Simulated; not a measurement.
Input file for the program:

Input:
```yaml
crystal:
  lattice:
    - [4.076781069, 0.0, 0.0]
    - [0.0, 4.076781069, 0.0]
    - [0.0, 0.0, 5.8254887429]
  atoms:
    - { symbol: La, position: [0.5, 0.0, 0.7155878549] }
    - { symbol: La, position: [0.0, 0.5, 0.2844121451] }
    - { symbol: O, position: [0.0, 0.0, 0.5] }
    - { symbol: O, position: [0.5, 0.5, 0.5] }
    - { symbol: F, position: [0.5, 0.5, 0.0] }
    - { symbol: F, position: [0.0, 0.0, 0.0] }
kpoints:
  mp_grid: { grid: [7, 7, 5] }
hamiltonian:
  xc: r2scan
  pseudopotentials: { kind: paw }
scf:
  occupations: { method: gaussian, width: 0.01 }
relax:
  f_tol: 0.01
  max_steps: 60
  cell: { stress_tol: 0.015 }
output: { eigenvalues: true }
```

Output (shortened):

```
Pseudopotential: La, paw, valence charge 11
Pseudopotential: O, paw, valence charge 6
Pseudopotential: F, paw, valence charge 7
Functional definition: r2SCAN
Crystal: 6 atoms, lattice volume = 96.820 Å³
Basis set: ecut = 500 eV, 2477 PW (Γ), exchange–correlation on 120×120×180 points (64 copies of the dense FFT grid, shifted against one another)
Bands: 30, of which v1, the nominal top of the filled ones, is band 24 counted from 1 (23 counted from 0)
Symmetry: 16 space group operations
Space group: P4/nmm (ITA 129), of the structure as read, at distance tolerance 4.6e-5 Å
k-points: 30 of 245
SCF iter   1: F=—  HF=-15299.849480 eV  |F-HF|=—  |Δ(HF+E_count)|=         —  Δρ=1.27e-2  dr2=1.93e-1  dr2_τ=2.06e-1  ethr=1.77e-3  ⟨swp⟩=7.7  Hψ=4463  notcnv=0
preconditioner: auto → Resta (q_TF=auto, 2.427 Å⁻¹)
SCF iter   2: F=—  HF=-15299.983896 eV  |F-HF|=—  |Δ(HF+E_count)|=   1.34e-1  Δρ=5.67e-3  dr2=1.59e-2  dr2_τ=5.39e-3  ethr=4.02e-4  ⟨swp⟩=4.7  Hψ=2140  notcnv=0  defer=47
SCF iter   3: F=—  HF=-15299.980781 eV  |F-HF|=—  |Δ(HF+E_count)|=   3.11e-3  Δρ=2.13e-3  dr2=3.38e-3  dr2_τ=3.47e-4  ethr=3.32e-5  ⟨swp⟩=4.9  Hψ=1934  notcnv=0  defer=47
SCF iter   4: F=—  HF=-15299.980216 eV  |F-HF|=—  |Δ(HF+E_count)|=   5.65e-4  Δρ=5.78e-4  dr2=2.03e-4  dr2_τ=3.67e-5  ethr=7.05e-6  ⟨swp⟩=5.2  Hψ=2028  notcnv=0  defer=47
SCF iter   5: F=—  HF=-15299.980246 eV  |F-HF|=—  |Δ(HF+E_count)|=   3.02e-5  Δρ=2.88e-4  dr2=4.97e-5  dr2_τ=6.70e-6  ethr=4.23e-7  ⟨swp⟩=2.4  Hψ=1618  notcnv=0  defer=47
SCF iter   6: F=—  HF=-15299.980246 eV  |F-HF|=—  |Δ(HF+E_count)|=   1.58e-7  Δρ=5.79e-5  dr2=2.88e-6  dr2_τ=2.32e-7  ethr=1.04e-7  ⟨swp⟩=2.0  Hψ=1688  notcnv=0  defer=47
SCF iter   7: F=—  HF=-15299.980247 eV  |F-HF|=—  |Δ(HF+E_count)|=   1.01e-6  Δρ=4.12e-5  dr2=1.74e-6  dr2_τ=9.91e-8  ethr=6.00e-9  ⟨swp⟩=2.0  Hψ=1571  notcnv=0  defer=47
SCF iter   8: F=—  HF=-15299.980247 eV  |F-HF|=—  |Δ(HF+E_count)|=   2.75e-7  Δρ=1.46e-5  dr2=2.17e-7  dr2_τ=4.36e-9  ethr=3.63e-9  ⟨swp⟩=2.6  Hψ=1353  notcnv=0  defer=47
SCF iter   9: F=-15299.980247 eV  HF=-15299.980247 eV  |F-HF|=3.57e-9  |Δ(HF+E_count)|=   4.32e-8  Δρ=2.37e-6  dr2=5.04e-9  dr2_τ=1.71e-10  ethr=2.08e-10  ⟨swp⟩=14.3  Hψ=4532  notcnv=0
SCF 1 converged in 9 iterations: F = -15299.980247 eV  dr2 = 5.04e-9
relax step   1: F+E_penalty+E_count = -15299.98024691 eV  Δ(F+E_penalty+E_count) = +0.000e0 eV  max|allowed force component| = 1.930e-3 eV/Å  Δτ_max = 0.0000 Å  P = -0.013 GPa  Ω = 96.820 Å³  (9 SCF iters, dr2 threshold 1.00e-7 eV, accepted)
Crystal: 6 atoms, lattice volume = 96.802 Å³
iter 1 solved again at ethr=3.45e-9 eV; its pass at ethr=3.10e-3 eV (dr2=1.65e-6 eV) is discarded
SCF iter   1: F=—  HF=-15299.980254 eV  |F-HF|=—  |Δ(HF+E_count)|=         —  Δρ=3.73e-5  dr2=1.59e-6  dr2_τ=2.00e-6  ethr=3.45e-9  ⟨swp⟩=2.5  Hψ=5916  notcnv=0
preconditioner: auto → Resta (q_TF=auto, 2.427 Å⁻¹)
SCF iter   2: F=—  HF=-15299.980257 eV  |F-HF|=—  |Δ(HF+E_count)|=   2.43e-6  Δρ=1.39e-5  dr2=1.81e-7  dr2_τ=2.77e-8  ethr=3.31e-9  ⟨swp⟩=2.0  Hψ=1560  notcnv=0
SCF iter   3: F=—  HF=-15299.980257 eV  |F-HF|=—  |Δ(HF+E_count)|=   2.54e-8  Δρ=6.05e-6  dr2=5.55e-8  dr2_τ=2.15e-9  ethr=3.77e-10  ⟨swp⟩=2.7  Hψ=1641  notcnv=0
SCF iter   4: F=—  HF=-15299.980257 eV  |F-HF|=—  |Δ(HF+E_count)|=   6.26e-9  Δρ=1.67e-6  dr2=2.98e-9  dr2_τ=1.24e-10  ethr=1.16e-10  ⟨swp⟩=2.0  Hψ=1403  notcnv=0
SCF iter   5: F=-15299.980257 eV  HF=-15299.980257 eV  |F-HF|=4.91e-11  |Δ(HF+E_count)|=  6.29e-10  Δρ=5.69e-7  dr2=1.93e-10  dr2_τ=2.41e-11  ethr=1.50e-12  ⟨swp⟩=4.3  Hψ=3204  notcnv=0
SCF 2 converged in 5 iterations: F = -15299.980257 eV  dr2 = 1.93e-10
relax step   2: F+E_penalty+E_count = -15299.98025656 eV  Δ(F+E_penalty+E_count) = -9.650e-6 eV  max|allowed force component| = 3.572e-3 eV/Å  Δτ_max = 0.0002 Å  P = +0.016 GPa  Ω = 96.802 Å³  energy of the carried Pulay correction = +1.017e-5 eV  (5 SCF …
Crystal: 6 atoms, lattice volume = 96.810 Å³
iter 1 solved again at ethr=1.17e-9 eV; its pass at ethr=3.10e-3 eV (dr2=5.64e-7 eV) is discarded
SCF iter   1: F=—  HF=-15299.980252 eV  |F-HF|=—  |Δ(HF+E_count)|=         —  Δρ=2.32e-5  dr2=5.44e-7  dr2_τ=6.50e-7  ethr=1.17e-9  ⟨swp⟩=2.7  Hψ=5984  notcnv=0
preconditioner: auto → Resta (q_TF=auto, 2.427 Å⁻¹)
SCF iter   2: F=—  HF=-15299.980253 eV  |F-HF|=—  |Δ(HF+E_count)|=   8.61e-7  Δρ=8.71e-6  dr2=5.93e-8  dr2_τ=1.02e-8  ethr=1.13e-9  ⟨swp⟩=2.0  Hψ=1498  notcnv=0
SCF iter   3: F=—  HF=-15299.980253 eV  |F-HF|=—  |Δ(HF+E_count)|=   4.05e-9  Δρ=3.92e-6  dr2=1.65e-8  dr2_τ=9.50e-10  ethr=1.24e-10  ⟨swp⟩=2.9  Hψ=1644  notcnv=0
SCF iter   4: F=—  HF=-15299.980253 eV  |F-HF|=—  |Δ(HF+E_count)|=  4.07e-10  Δρ=9.34e-7  dr2=7.57e-10  dr2_τ=4.02e-11  ethr=3.44e-11  ⟨swp⟩=2.0  Hψ=1437  notcnv=0
SCF iter   5: F=—  HF=-15299.980253 eV  |F-HF|=—  |Δ(HF+E_count)|=  2.66e-10  Δρ=2.81e-7  dr2=7.00e-11  dr2_τ=6.68e-12  ethr=1.58e-12  ⟨swp⟩=2.0  Hψ=1596  notcnv=0
SCF iter   6: F=—  HF=-15299.980253 eV  |F-HF|=—  |Δ(HF+E_count)|=  2.18e-11  Δρ=1.70e-7  dr2=2.06e-11  dr2_τ=2.26e-12  ethr=1.00e-12  ⟨swp⟩=2.0  Hψ=1083  notcnv=0
SCF iter   7: F=-15299.980253 eV  HF=-15299.980253 eV  |F-HF|=5.46e-12  |Δ(HF+E_count)|=  7.28e-12  Δρ=6.06e-8  dr2=2.93e-12  dr2_τ=2.58e-13  ethr=1.00e-12  ⟨swp⟩=4.8  Hψ=4184  notcnv=0
SCF 3 converged in 7 iterations: F = -15299.980253 eV  dr2 = 2.93e-12
relax step   3: F+E_penalty+E_count = -15299.98025319 eV  Δ(F+E_penalty+E_count) = -6.277e-6 eV  max|allowed force component| = 6.322e-4 eV/Å  Δτ_max = 0.0000 Å  P = +0.001 GPa  Ω = 96.810 Å³  energy of the carried Pulay correction = +5.624e-6 eV  (7 SCF iters, accepted)
Crystal: 6 atoms, lattice volume = 96.810 Å³
iter 1 solved again at ethr=2.57e-8 eV; its pass at ethr=3.10e-3 eV (dr2=1.23e-5 eV) is discarded
SCF iter   1: F=—  HF=-15299.980250 eV  |F-HF|=—  |Δ(HF+E_count)|=         —  Δρ=3.11e-7  dr2=2.19e-11  dr2_τ=2.39e-11  ethr=2.57e-8  ⟨swp⟩=5.2  Hψ=7342  notcnv=0
preconditioner: auto → Resta (q_TF=auto, 2.427 Å⁻¹)
SCF iter   2: F=—  HF=-15299.980251 eV  |F-HF|=—  |Δ(HF+E_count)|=   9.46e-7  Δρ=1.67e-7  dr2=5.47e-12  dr2_τ=4.50e-12  ethr=1.00e-12  ⟨swp⟩=3.8  Hψ=2085  notcnv=0
SCF iter   3: F=-15299.980251 eV  HF=-15299.980251 eV  |F-HF|=0.00e0  |Δ(HF+E_count)|=  5.46e-12  Δρ=1.12e-7  dr2=2.28e-12  dr2_τ=1.22e-12  ethr=1.00e-12  ⟨swp⟩=9.9  Hψ=4592  notcnv=0
SCF 4 converged in 3 iterations: F = -15299.980251 eV  dr2 = 2.28e-12
relax step   4: F+E_penalty+E_count = -15299.98025141 eV  Δ(F+E_penalty+E_count) = +1.781e-6 eV  max|allowed force component| = 6.342e-4 eV/Å  Δτ_max = 0.0000 Å  P = +0.001 GPa  Ω = 96.810 Å³  stress off target by 1.17e-3 GPa  SCF on the basis re-selected at …
basis re-selected at this cell: Δ(F+E_penalty+E_count) = +1.781e-6 eV, ΔP = +0.000 GPa vs the last step
the relaxation is at rest under the 16 symmetry operations that the run kept from its start: a minimum is not shown …
SCF converged after 3 iterations
Stability not checked: this state was not tested for a lower state beside it, because too few of the mixer's solves of this state at the end of the SCF gave a …
Free energy (F): -15299.980251 eV
Harris-Foulkes:  -15299.980251 eV  (|F-HF|=0.00e0)
Internal energy: -15299.980251 eV  (E = F + TS)
E sigma→0 (E₀):  -15299.980251 eV
Fermi energy:    10.299649 eV
--- Per-component energies (eV) ---
  E_band       = -128.107582
  E_kinetic    = 1155.935335
  E_local      = -2477.350360  (includes V_loc(G=0)·N_el)
  E_nonlocal   = 429.600959
  E_hartree    = 913.100357
  E_xc         = -573.641319
  E_vxc        = -770.308811  (∫ρ·V_xc dr)
  E_paw        = -11602.109844  (= ΣΔE_a)
  E_vpaw       = -339.525284  (= ΣTr[D̂ρ^β])
  E_aug_tail   = 0.003917  (compensation charges beyond the density's cutoff)
  E_vtau       = 47.335940  (kinetic-family band-sum trace: ∫τ·v_τ [+ j·A + Jᵃ·Aᵃ] dr)
  E_ewald      = -3145.529658
  E_core_change = 0.010360  (= ΣΔE_core)
  E_smearing   =  0.000000  (= −TS)
  E_closure    = 0.000000  (closes the sum)
  Σ components = -15299.980251   (vs F -15299.980251, Δ=0.00e0)
  [band-id]    e_kinetic+e_local+e_nonlocal+2·e_hartree+e_vxc+e_vpaw+e_augmentation_tail+e_vtau = -128.107589   (vs E_band -128.107582, Δ=-7.23e-6)
--- Forces (eV/Å), atoms counted from 1 ---
  atom   1  La     0.00000000     0.00000000    -0.00063418
  atom   2  La     0.00000000     0.00000000     0.00063418
  atom   3  O      0.00000000     0.00000000     0.00000000
  atom   4  O      0.00000000     0.00000000     0.00000000
  atom   5  F      0.00000000     0.00000000     0.00000000
  atom   6  F      0.00000000     0.00000000     0.00000000
  max |Σ_I F_I| component: 1.73e-18 eV/Å
--- Stress (GPa, compression-positive) ---
        0.000736       0.000000       0.000000
        0.000000       0.000736       0.000000
        0.000000       0.000000       0.001170
  P = ⅓ Tr σ = 0.0009 GPa (0.009 kbar)
--- Band table (eV; the first three rows and the last of 30) ---
  k-point 0: bands = ["-22.8465", "-22.5797", "-15.6204", "-15.2762", "-9.7372", "-8.5718", "-6.2450", "-6.2450", "-5.7605", "-5.7260", "-5.7260", "-4.3395", "3.3498", "3.3498", "3.5413", "3.5431", "4.7458", "4.7458", "6.3204", "6.3408", "6.3408", "6.5599", …
  k-point 1: bands = ["-22.8286", "-22.5993", "-15.6148", "-15.2758", "-9.7553", "-8.5753", "-6.2173", "-6.2173", "-5.7584", "-5.7584", "-5.6962", "-4.3997", "3.4021", "3.4021", "3.6636", "3.6644", "4.6861", "4.6861", "6.1259", "6.3146", "6.3146", "6.3568", …
  k-point 2: bands = ["-22.7902", "-22.6404", "-15.6057", "-15.2751", "-9.7841", "-8.5810", "-6.1619", "-6.1619", "-5.8215", "-5.8215", "-5.5788", "-4.5105", "3.4994", "3.4994", "3.9021", "3.9062", "4.5743", "4.5743", "5.7724", "5.9935", "6.2838", "6.2838", …
  k-point 29: bands = ["-22.6047", "-22.5970", "-15.5342", "-15.5179", "-10.1081", "-10.0712", "-6.2160", "-6.1989", "-5.8992", "-5.8903", "-4.3054", "-4.2610", "3.4939", "3.5330", "4.2462", "4.2589", "4.7529", "4.8396", "6.0824", "6.1462", "7.0324", …
--- Relaxed structure (3 steps of the walk, 2 accepted, 1 SCFs on fresh bases) ---
  F+E_penalty+E_count = -15299.98025141 eV   max|allowed force component| = 6.342e-4 eV/Å   (the final SCF, on the basis selected at the relaxed cell)
  cell:  # Å, volume = 96.8104 Å³
    - [4.076522089504655, 0.0, 0.0]
    - [0.0, 4.076522089504655, 0.0]
    - [0.0, 0.0, 5.825622958204448]
  atoms:
    - { symbol: La, position: [0.5, 0.0, 0.7155846618990721] }
    - { symbol: La, position: [0.0, 0.5, 0.2844153381009278] }
    - { symbol: O, position: [0.0, 0.0, 0.49999999999999994] }
    - { symbol: O, position: [0.5, 0.5, 0.49999999999999994] }
    - { symbol: F, position: [0.5, 0.5, 0.0] }
    - { symbol: F, position: [0.0, 0.0, 0.0] }
```

Cost: around 60 core-seconds (rough) on shared cores.

The workflow started from a Materials Project entry (that database holds measured and hypothetical structures alike); the Crystallography Open Database copy checked does not list it. COD files the formula under space group No. 166. Its standing as an ambient phase is unchecked. The r²SCAN relaxation kept the symmetry of its start; its stability against distortions is not shown here. Scalar-relativistic: spin–orbit coupling is off unless named, which matters more the heavier the elements.

Potentials: the later of the program's two PAW sets.

The program is a plane-wave DFT code.
